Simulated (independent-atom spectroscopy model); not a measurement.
# Photoelectron survey of Nb₂PdS₆

Material: Nb₂PdS₆, density 4.356 g/cm³ (from a DFT-relaxed cell). Simulated without chemical shifts from Dirac-Slater cross sections, dipole angular factors and TPP-2M paths; analyser transmission is flat. The TPP-2M gap parameter is set to 0, which shortens the paths if the solid is an insulator. At this photon energy non-dipole terms are ignored and TPP-2M is extrapolated. Listed are full shells bound by more than 14 eV, with kinetic energy above 150 eV and area above 1 % of the strongest (a doublet is listed only if both partners pass the cuts on binding and kinetic energy, and then whole if its stronger partner passes 1 %); Auger lines and the 2s levels of N, O and F are left out, and shallow levels are bands in real solids.

Conditions: photon energy 5414.7 eV, 90° between source and analyser.

```tsv
binding energy (eV)	assignment	relative intensity
30.8	Nb 4p3/2	1.7
32.6	Nb 4p1/2	0.93
50.9	Pd 4p3/2	1.6
55.7	Pd 4p1/2	0.89
56.4	Nb 4s	1.8
87.1	Pd 4s	1.4
162.5	S 2p3/2	1.7
163.6	S 2p1/2	0.89
202.3	Nb 3d5/2	2.3
205.0	Nb 3d3/2	1.6
230.9	S 2s	10.1
335.2	Pd 3d5/2	2.7
340.5	Pd 3d3/2	1.9
360.6	Nb 3p3/2	11.7
376.1	Nb 3p1/2	6.4
466.6	Nb 3s	10.0
532.3	Pd 3p3/2	9.5
559.9	Pd 3p1/2	5.2
671.6	Pd 3s	6.7
2371.0	Nb 2p3/2	56.4
2465.0	Nb 2p1/2	30.2
2472.0	S 1s	100.0
2698.0	Nb 2s	33.0
3173.0	Pd 2p3/2	35.9
3330.0	Pd 2p1/2	18.7
3604.0	Pd 2s	14.9
```
